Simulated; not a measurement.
AgW:
```cif
data_Ag2W2
_chemical_formula_sum 'W2 Ag2'
_space_group_name_H-M_alt 'Pmma'
_space_group_IT_number 51
_space_group_name_Hall '-P 2a 2a'
_cell_length_a 4.58749
_cell_length_b 2.70188
_cell_length_c 5.15071
_cell_angle_alpha 90.000
_cell_angle_beta 90.000
_cell_angle_gamma 90.000
loop_
_atom_site_label
_atom_site_type_symbol
_atom_site_symmetry_multiplicity
_atom_site_Wyckoff_symbol
_atom_site_fract_x
_atom_site_fract_y
_atom_site_fract_z
_atom_site_occupancy
W1 W 2 e 0.75000 0.00000 0.13404 1
Ag1 Ag 2 f 0.25000 0.50000 0.36149 1
```

Relaxed at zero pressure with PBEsol (plane waves, PAW).

Question: The volume is lowered by 3 % and shape and atoms relax at that volume. What pressure results, and how do the axes share the change?

Answer: 6.8 GPa; a -0.9 %, b -0.8 %, c -1.3 %; the energy rises by 10 meV/atom.

Question: Give the new structure.

Answer: 
Space group Pmma (No. 51); a = 4.5469 Å, b = 2.6795 Å, c = 5.0828 Å, α = β = γ = 90.00°

```csv
atom,site,symmetry,x,y,z
W,2e,mm2,0.7500,0.0000,0.1363
Ag,2f,mm2,0.2500,0.5000,0.3608
```

The phase is kept; no other phase was compared at this pressure.

The start of the workflow was typed in or built on a structure type; neither database checked (COD, Materials Project) lists it. Whether it is the stable phase at ambient conditions was not checked. The PBEsol relaxation kept the symmetry of its start. At this level the phase is dynamically unstable (imaginary phonons). The run is not spin-polarised. Its formation energy is positive at this level, so the cell may be metastable or incomplete. Axis ratios of metals converge slowly with the k-mesh, so a and c are less sure than the volume. Spin–orbit coupling is left out wherever it is not named.

Potentials: the earlier of the program's two PAW sets. The files were generated under PBE; for other functionals the program regenerates the frozen cores, and for LDA and PBEsol the local potential too.
